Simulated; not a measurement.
MgO (rock salt), relaxed and computed with several functionals (plane waves, PAW).

| functional | a (Å) | gap (eV) | B₀ by P(V) fit (GPa) |
|---|---|---|---|
| LDA | [?] | [?] | [?] |
| PBEsol | 4.215 | 4.62 | 157 |
| HSE06 | 4.202 | 6.56 | 167 |
| r²SCAN | 4.208 | 5.68 | 166 |
| PBE | 4.254 | 4.46 | 149 |

**Question.** What belongs in the gaps?

**Answer.** 
- LDA, a (Å): 4.161
- LDA, gap (eV): 5.03
- LDA, B₀ by P(V) fit (GPa): 172

All cells were relaxed under the symmetry of their starts (and spin orders); stability against distortions was not tested throughout.

Potentials: the earlier of the program's two PAW sets. The files were generated under PBE; for other functionals the program regenerates the frozen cores, and for LDA and PBEsol the local potential too.

The program is a plane-wave DFT code.
